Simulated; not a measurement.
KBr:
```xyz
2
Lattice="0.0000 3.3044 3.3044 3.3044 0.0000 3.3044 3.3044 3.3044 0.0000" Properties=species:S:1:pos:R:3 pbc="T T T"
K      0.0000     0.0000     0.0000
Br     3.3044     3.3044     3.3044
```

Relaxed with r²SCAN.

Problem. Give charges and volumes of the independent atoms from Bader basins, plane-wave PAW r²SCAN.

Solution. 

| atom | Bader charge (e) | Bader volume (Å³) |
|---|---|---|
| K1 | +0.84 | 22.5 |
| Br2 | -0.84 | 49.3 |

Space group Fm-3m (rock salt). Symmetry was held in the r²SCAN relaxation; phonons on a q-mesh show no instability.

Potentials: the later of the program's two PAW sets.
